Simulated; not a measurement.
Input:

Input:
```yaml
crystal:
  lattice:
    - [0.0, 3.2628794254, 3.2628794254]
    - [3.2628794254, 0.0, 3.2628794254]
    - [3.2628794254, 3.2628794254, 0.0]
  atoms:
    - { symbol: Sr, position: [0.0, 0.0, 0.0] }
    - { symbol: Te, position: [0.5, 0.5, 0.5] }
kpoints:
  mp_grid: { grid: [7, 7, 7] }
  band_path:
    path:
      - [[0.0, 0.0, 0.0], [0.5, 0.0, 0.5], [0.625, 0.25, 0.625]]  # Γ-X-U
      - [[0.375, 0.375, 0.75], [0.0, 0.0, 0.0], [0.5, 0.5, 0.5], [0.5, 0.25, 0.75], [0.5, 0.0, 0.5]]  # K-Γ-L-W-X
      - [VBM, CBM]
    npoints: 18
basis: { xc_grid: 2 }
hamiltonian:
  xc: lda
  pseudopotentials: { kind: paw }
scf:
  n_extra_bands: 8
  convergence: { dr2_threshold: 0.0000000001 }
  occupations: { method: fixed }
checkpoint: { write: static.run }
output:
  forces: true
  stress: true
  eigenvalues: true
  cutoff_correction: 700 eV
  dos:
    e_range: [-15.0, 12.0]
    de: 0.05
    nscf_kmesh: { grid: [11, 11, 11] }
    projected: { site_lists: { cell: [Sr, Te] } }
```

Output (shortened):

```
Pseudopotential: Sr, paw, valence charge 10
Pseudopotential: Te, paw, valence charge 16
Functional definition: SPW92
Crystal: 2 atoms, lattice volume = 69.476 Å³
Basis set: ecut = 420 eV, 1363 PW (Γ), exchange–correlation on 64×64×64 points (8 copies of the dense FFT grid, shifted against one another)
Bands: 21, of which v1, the nominal top of the filled ones, is band 13 counted from 1 (12 counted from 0)
Symmetry: 48 space group operations
Space group: Fm-3m (ITA 225), of the structure as read, at distance tolerance 4.1e-5 Å
k-points: 20 of 343
SCF iter   1: F=—  HF=-10275.085868 eV  |F-HF|=—  |Δ(HF+E_count)|=         —  Δρ=4.28e-3  dr2=4.61e-3  ethr=1.77e-3  ⟨swp⟩=6.0  Hψ=2032  notcnv=0  defer=93
preconditioner: auto → none
SCF iter   2: F=—  HF=-10275.084935 eV  |F-HF|=—  |Δ(HF+E_count)|=   9.33e-4  Δρ=1.97e-3  dr2=9.58e-4  ethr=1.77e-5  ⟨swp⟩=3.0  Hψ=858  notcnv=0  defer=115
SCF iter   3: F=—  HF=-10275.084919 eV  |F-HF|=—  |Δ(HF+E_count)|=   1.55e-5  Δρ=2.05e-4  dr2=2.59e-5  ethr=3.68e-6  ⟨swp⟩=1.4  Hψ=424  notcnv=0  defer=115
SCF iter   4: F=—  HF=-10275.084921 eV  |F-HF|=—  |Δ(HF+E_count)|=   1.59e-6  Δρ=3.65e-5  dr2=1.26e-6  ethr=9.96e-8  ⟨swp⟩=2.1  Hψ=518  notcnv=0  defer=85
SCF iter   5: F=—  HF=-10275.084916 eV  |F-HF|=—  |Δ(HF+E_count)|=   4.73e-6  Δρ=8.15e-6  dr2=6.63e-8  ethr=4.86e-9  ⟨swp⟩=2.0  Hψ=634  notcnv=0  defer=60
SCF iter   6: F=—  HF=-10275.084916 eV  |F-HF|=—  |Δ(HF+E_count)|=   2.54e-8  Δρ=1.36e-6  dr2=4.32e-10  ethr=2.55e-10  ⟨swp⟩=2.0  Hψ=634  notcnv=0  defer=60
SCF iter   7: F=—  HF=-10275.084916 eV  |F-HF|=—  |Δ(HF+E_count)|=  1.73e-10  Δρ=4.19e-7  dr2=1.22e-10  ethr=1.00e-12  ⟨swp⟩=14.7  Hψ=2931  notcnv=0
SCF iter   8: F=-10275.084916 eV  HF=-10275.084916 eV  |F-HF|=0.00e0  |Δ(HF+E_count)|=  3.46e-11  Δρ=8.44e-8  dr2=2.93e-12  ethr=1.00e-12  ⟨swp⟩=5.0  Hψ=1204  notcnv=0
SCF 1 converged in 8 iterations: F = -10275.084916 eV  dr2 = 2.93e-12
NSCF: frozen V_eff on 16 k-points
NSCF: frozen V_eff on 16 k-points
NSCF: frozen V_eff on 14 k-points
NSCF: frozen V_eff on 5 k-points
NSCF: frozen V_eff on 5 k-points
NSCF: frozen V_eff on 5 k-points
NSCF: frozen V_eff on 5 k-points
NSCF: frozen V_eff on 3 k-points
NSCF: frozen V_eff on 129 k-points
NSCF: frozen V_eff on 56 k-points
SCF converged after 8 iterations
Free energy (F): -10275.084916 eV
Harris-Foulkes:  -10275.084916 eV  (|F-HF|=0.00e0)
Internal energy: -10275.084916 eV  (E = F + TS)
E sigma→0 (E₀):  -10275.084916 eV
Estimated correction to a cutoff of 700 eV: -0.001427 eV
Fermi energy:    7.139364 eV
--- Per-component energies (eV) ---
  E_band       = -361.886573
  E_kinetic    = 428.865832
  E_local      = -2036.432731  (includes V_loc(G=0)·N_el)
  E_nonlocal   = -98.129646
  E_hartree    = 1019.618574
  E_xc         = -296.537334
  E_vxc        = -268.155650  (∫ρ·V_xc dr)
  E_paw        = -7107.901496  (= ΣΔE_a)
  E_vpaw       = -427.271433  (= ΣTr[D̂ρ^β])
  E_aug_tail   = -0.000161  (compensation charges beyond the density's cutoff)
  E_ewald      = -2185.540750
  E_core_change = 0.972797  (= ΣΔE_core)
  E_smearing   =  0.000000  (= −TS)
  E_closure    = 0.000000  (closes the sum)
  Σ components = -10275.084916   (vs F -10275.084916, Δ=0.00e0)
  [band-id]    e_kinetic+e_local+e_nonlocal+2·e_hartree+e_vxc+e_vpaw+e_augmentation_tail = -361.886641   (vs E_band -361.886573, Δ=-6.78e-5)
--- Forces (eV/Å), atoms counted from 1 ---
  atom   1  Sr     0.00000000     0.00000000     0.00000000
  atom   2  Te     0.00000000     0.00000000     0.00000000
  max |Σ_I F_I| component: 0.0 eV/Å
--- Stress (GPa, compression-positive) ---
        0.005653       0.000000       0.000000
        0.000000       0.005653       0.000000
        0.000000       0.000000       0.005653
  P = ⅓ Tr σ = 0.0057 GPa (0.057 kbar)
--- Band table (eV; the first three rows and the last of 20) ---
  k-point 0: bands = ["-28.0093", "-28.0093", "-27.9957", "-27.9957", "-27.9957", "-27.2511", "-9.2880", "-9.2880", "-9.2880", "-3.1330", "7.1394", "7.1394", "7.1394", "10.0391", "10.2580", "10.2580", "10.2580", "11.0204", "11.0204", "14.4992", "19.2858"]
  k-point 1: bands = ["-28.0093", "-28.0093", "-27.9956", "-27.9956", "-27.9956", "-27.2499", "-9.3239", "-9.2891", "-9.2891", "-3.0004", "6.2297", "6.8118", "6.8118", "10.1783", "10.5451", "10.5451", "11.1822", "11.6140", "11.6140", "15.2177", "17.4392"]
  k-point 2: bands = ["-28.0093", "-28.0093", "-27.9955", "-27.9954", "-27.9954", "-27.2472", "-9.4015", "-9.2915", "-9.2915", "-2.6843", "4.9442", "6.2699", "6.2699", "10.3272", "11.2601", "11.2601", "12.7629", "12.9892", "12.9892", "15.4427", "16.4148"]
  k-point 19: bands = ["-28.0142", "-28.0092", "-27.9955", "-27.9952", "-27.9949", "-27.2374", "-9.3819", "-9.3757", "-9.3297", "-2.4909", "5.1564", "5.3652", "5.8203", "10.4889", "11.5213", "11.9314", "13.0583", "13.2204", "14.4655", "15.8482", "15.9323"]
```

Cost: very roughly 20 core-seconds on shared cores.

Symmetry was held in the LDA relaxation. Spin–orbit coupling is left out wherever it is not named.

Potentials: the later of the program's two PAW sets.

The program is a plane-wave DFT code.
